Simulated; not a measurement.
P:
```xyz
4
Lattice="4.8305 0.0000 0.0000 0.0000 4.8305 0.0000 0.0000 0.0000 29.0000" Properties=species:S:1:pos:R:3 pbc="T T F"
P      3.6585     2.4152    15.2008
P      1.1719     2.4152    15.2008
P      2.4152     3.6585    13.7992
P      2.4152     1.1719    13.7992
```
The layer is periodic in x and y and isolated along z.

Relaxed with r²SCAN+D4.

### Question
All from r²SCAN+D4 (plane waves, PAW), unless another level is named. Give the electron effective mass, in the valley at X = (0, ½, 0), in fractions of the reciprocal vectors.

### Answer
2.9 along x, 0.033 along y (mₑ).

### Question
Predict the HSE06 ionisation potential.

### Answer
5.53 eV.

### Question
Next, the HSE06 gap on the r²SCAN+D4 cell?

### Answer
0.99 eV.

Space group P-4m2. The layer was typed in or built on a layer type; whether it exists free-standing was not checked. The cell was relaxed with r²SCAN+D4 under the symmetry of its start; its stability against distortions is not shown here.

Potentials: the later of the program's two PAW sets.
